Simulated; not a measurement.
Property card for V₂O₃

V₂O₃:
```cif
data_O6V4
_chemical_formula_sum 'O6 V4'
_space_group_name_H-M_alt 'P 1'
_space_group_IT_number 1
_cell_length_a 5.53361
_cell_length_b 5.53361
_cell_length_c 5.53361
_cell_angle_alpha 52.011
_cell_angle_beta 52.011
_cell_angle_gamma 52.011
loop_
_space_group_symop_operation_xyz
  'x, y, z'
loop_
_atom_site_label
_atom_site_type_symbol
_atom_site_fract_x
_atom_site_fract_y
_atom_site_fract_z
_atom_site_occupancy
O1 O 0.07432 0.42568 0.75000 1
O2 O 0.75000 0.07432 0.42568 1
O3 O 0.42568 0.75000 0.07432 1
O4 O 0.92568 0.57432 0.25000 1
O5 O 0.25000 0.92568 0.57432 1
O6 O 0.57432 0.25000 0.92568 1
V1 V 0.84034 0.84034 0.84034 1
V2 V 0.65966 0.65966 0.65966 1
V3 V 0.15966 0.15966 0.15966 1
V4 V 0.34034 0.34034 0.34034 1
```
The run is spin-polarised; directions of the spins, atom by atom: 0 0 0 0 0 0 ↑ ↑ ↑ ↑.

Space group R-3c (No. 167), corundum; conventional cell a = b = 4.8525 Å, c = 14.3160 Å, α = β = 90.00°, γ = 120.00°.

Method: DFT-PBE with PAW potentials. The cell and atoms are relaxed at this level. Other levels are named where they apply.

### Cell and energy

- Volume per atom: 9.73 Å³
- Density: 5.12 g/cm³
- Formation energy from the elements (no fitted shifts): -2.25 eV/atom

### Electronic structure

- Electronic character: metallic (no gap)
- Density of states at the Fermi level: 0.17 states/eV per atom (mean over ±0.08 eV)

### Magnetism

- Magnetic order = ferromagnetic
- Net moment = 0.45 μB per atom

### Mechanics

- Bulk modulus (Birch–Murnaghan fit) = 225 GPa
- Pressure derivative B′ = 4.5

The cell was relaxed with PBE under the symmetry of its start. Magnetic state: ferromagnetic, chosen from 5 collinear starts compared on coarse meshes (ties went to the first, and starts can fall back to one state), not a proven ground state. No Hubbard U is applied. The compound may be a true metal, but semilocal functionals without U, or a wrong spin order, can also close a gap. The references are the lowest solids computed at this level, not always the standard phases (solids in place of the gases).

Potentials: the earlier of the program's two PAW sets.
